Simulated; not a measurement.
Fields on a plane of hypothetical ZrSe2 (fluorite)

```
CELL_PARAMETERS angstrom
      0.00000     3.29843     3.29843
      3.29843     0.00000     3.29843
      3.29843     3.29843     0.00000
ATOMIC_POSITIONS crystal
  Zr 0.00000 0.00000 0.00000
  Se 0.25000 0.25000 0.25000
  Se 0.75000 0.75000 0.75000
```

The slice is a {100} plane (indices of the conventional cell) through the point (0.750, 0.750, 0.750) (fractional), spanned by u = [100] and v = [0 1 -1] in vectors of this cell: u (4.66 Å) and v (4.66 Å, at 90° to u). It covers one period; positions are fractions (u, v).

Atoms on it: Se at (0.50, 0.50); Se at (0.00, 0.00).

Level of theory: PBE (plane waves to 420 eV, PAW, scalar-relativistic). k mesh 12×12×12. Near the nuclei the fields are pseudised (PAW); where an atom keeps semicore shells as valence, they peak there. ZrSe2 is run without spin polarisation. ZrSe2 was placed on the fluorite prototype; in this space group it isn't among the measured cells at hand, so it is a hypothetical phase, unless it forms under other conditions; the measured ambient cells at hand have space group No. 164. ZrSe2 was relaxed with its symmetry unable to fall.

```
|xxxxxxx +#%%%%%###%%%%%#+ xxxxxx|
|xxxxxxx +#%%%%%%#%%%%%%#+ xxxxxx|
|xxxxxxx-*%@@@%%%%%%%@@@%*-xxxxxx|
|xxxxxx +#%@@@@%%%%%@@@@%#+ xxxxx|
|xxxxx =*%@@@@@%%%%%@@@@@%*= xxxx|
|xxxx =*%@@@@@@%%%%%@@@@@@%*= xxx|
|   -+*%@@@@@%%#####%%@@@@@%*+-  |
|==+*#%@@@@@%#*+===+*#%@@@@@%#*+=|
|###%%@@@@@%*+-     -+*%@@@@@%%##|
|%%%@@@@@@%*= xxxxxxx =*%@@@@@@%%|
|%%%@@@@@%*= xxxxxxxxx =*%@@@@@%%|
|%%%@@@@%#+ xxxxxxxxxxx +#%@@@@%%|
|%%%%@@@%*-xxxxxxxxxxxxx-*%@@@%%%|
|#%%%%%%#+ xxxxxxxxxxxxx +#%%%%%%|
|##%%%%%#+ xxxxxxxxxxxxx +#%%%%%#|
|###%%%%#= xxxxxxxxxxxxx =#%%%%##|
|##%%%%%#+ xxxxxxxxxxxxx +#%%%%%#|
|#%%%%%%#+ xxxxxxxxxxxxx +#%%%%%%|
|%%%%@@@%*-xxxxxxxxxxxxx-*%@@@%%%|
|%%%@@@@%#+ xxxxxxxxxxx +#%@@@@%%|
|%%%@@@@@%*= xxxxxxxxx =*%@@@@@%%|
|%%%@@@@@@%*= xxxxxxx =*%@@@@@@%%|
|###%%@@@@@%*+-     -+*%@@@@@%%##|
|==+*#%@@@@@%#*+===+*#%@@@@@%#*+=|
|   -+*%@@@@@%%#####%%@@@@@%*+-  |
|xxxx =*%@@@@@@%%%%%@@@@@@%*= xxx|
|xxxxx =*%@@@@@%%%%%@@@@@%*= xxxx|
|xxxxxx +#%@@@@%%%%%@@@@%#+ xxxxx|
|xxxxxxx-*%@@@%%%%%%%@@@%*-xxxxxx|
|xxxxxxx +#%%%%%%#%%%%%%#+ xxxxxx|
|xxxxxxx +#%%%%%###%%%%%#+ xxxxxx|
|xxxxxxx =#%%%%#####%%%%#= xxxxxx|
```
Scale: ten equal steps from -2.00 (start of ' ') to 6.72 (end of '@'), in the order ' .:-=+*#%@'. Values: electrostatic potential energy of an electron, from the cell's mean, in eV. The map has 32 points along u (one character each, u = 0 at the left) and 32 along v (v = 0 in the bottom row). Points within 1 Å of a nucleus are blanked (x), as the pseudised field means little there. Values under -2 eV are set to -2. The zero, the cell's mean, hangs on the PAW cores.

```
|@@%#*=--::..         ..::--=*#%@|
|%%#*+=--::..         ..::--=+*#%|
|##*+==--:...         ...:--==+*#|
|**+==--::...         ...::--==+*|
|====--:::...............:::--===|
|=----:::.................:::----|
|----:::.......:::::.......:::---|
|::::::.....:::::::::::.....:::::|
|:::.......:::-------:::.......::|
|.........:::----=----:::........|
|........:::--=======--:::.......|
|     ...::--==+***+==--::...    |
|     ...:--==+*###*+==--:...    |
|     ..::--=+*#%%%#*+=--::..    |
|     ..::--=*#%@@@%#*=--::..    |
|     ..::-==*#%@@@%#*==-::..    |
|     ..::--=*#%@@@%#*=--::..    |
|     ..::--=+*#%%%#*+=--::..    |
|     ...:--==+*###*+==--:...    |
|     ...::--==+***+==--::...    |
|........:::--=======--:::.......|
|.........:::----=----:::........|
|:::.......:::-------:::.......::|
|::::::.....:::::::::::.....:::::|
|----:::.......:::::.......:::---|
|=----:::.................:::----|
|====--:::...............:::--===|
|**+==--::...         ...::--==+*|
|##*+==--:...         ...:--==+*#|
|%%#*+=--::..         ..::--=+*#%|
|@@%#*=--::..         ..::--=*#%@|
|@@%#*==-::..         ..::-==*#%@|
```
Scale: ten equal steps from -1.29 (start of ' ') to 1.66 (end of '@'), in the order ' .:-=+*#%@'. Values: log₁₀ of the valence density in e/Å³. The map has 32 points along u (one character each, u = 0 at the left) and 32 along v (v = 0 in the bottom row). The scale is logarithmic, as a density can span decades between atoms and voids.
